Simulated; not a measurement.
# Work and stress of cleavage in K₃Sb

The calculation used DFT PBE, scalar-relativistic, plane waves, PAW. Settings: plane waves to 420 eV, k-mesh 6×6×3 (Γ-centred), Gaussian smearing 0.03 eV. Spin–orbit coupling is left out, which matters for the heavy elements here. No spin polarisation. Energies are free energies at this smearing, counted from the undisturbed cell; pressure is positive in compression.

The undisturbed cell (relaxed at this level; it needn't be the usual structure):

```yaml
crystal:
  lattice:
    - [-6.12311, 0.00000, 0.00000]
    - [-3.06156, -5.30277, 0.00000]
    - [0.00000, 0.00000, 10.87231]
  atoms:
    - { symbol: K, position: [0.00000, 0.00000, 0.08440] }
    - { symbol: K, position: [0.00000, 0.00000, 0.58440] }
    - { symbol: K, position: [0.33333, 0.33333, 0.41555] }
    - { symbol: K, position: [0.66667, 0.66667, 0.91555] }
    - { symbol: K, position: [0.33333, 0.33333, 0.75325] }
    - { symbol: K, position: [0.66667, 0.66667, 0.25325] }
    - { symbol: Sb, position: [0.33333, 0.33333, 0.08440] }
    - { symbol: Sb, position: [0.66667, 0.66667, 0.58440] }
```

The cut lies on the cell's a–b face, a (0 0 1) plane (indices in the standard cell, whose axes needn't be the Cartesian ones shown) of area 32.47 Å², between layers 1.84 Å apart. Vector c is lengthened by d along the normal with the atoms' Cartesian places fixed: one unrelaxed cut a cell. The traction is positive where the two halves pull on each other.

```
d (Å) energy (J/m²) traction (GPa)
-0.30          0.045           -3.36
-0.15          0.010           -1.43
 0.00          0.000            0.00
 0.25          0.022            1.63
 0.50          0.076            2.63
 0.75          0.149            3.16
 1.00          0.232            3.46
 1.50          0.408            3.45
 2.00          0.568            2.85
 3.00          0.790            1.56
 4.50          0.924            0.44
 6.00          0.961            0.14
```

**Question.** What are the work of separation and the cleavage stress, and do they fit the universal binding curve?

**Answer.** The energy levels off near W ≈ 0.961 J/m² (the traction is down to 0.14 GPa), the energy of the two unrelaxed faces, 0.481 J/m² each on average. The largest sampled traction is 3.46 GPa at d = 1.00 Å, and a parabola through it and its two neighbours peaks at σ_max ≈ 3.55 GPa, d ≈ 1.25 Å. The curve E = W[1 − (1 + d/ℓ)exp(−d/ℓ)] peaks in traction at d = ℓ with σ_max = W/(eℓ); with 1 J/m² per Å = 10 GPa this W and σ_max give ℓ = 1.00 Å. A parabola through that curve at the same three d peaks at 1.04 Å, against 1.25 Å here, a fair fit. The cut parts unlike faces (K and K/Sb); in an ionic crystal that makes them polar, and the energy then depends on the thickness of the slab. The opened faces are metallic here, and spin polarisation, left out, could lower W. Real crystals break at far lower stress, because cracks concentrate it, and on the plane of lowest W, which needn't be this one.

The cut is rigid; relaxing the faces lowers these energies and usually the stresses.

The gap closes along the scan, which can put kinks into the curve.

Cost: 12 runs of about 6.6 core-minutes in all, on Arm Neoverse V2 (shared hosts).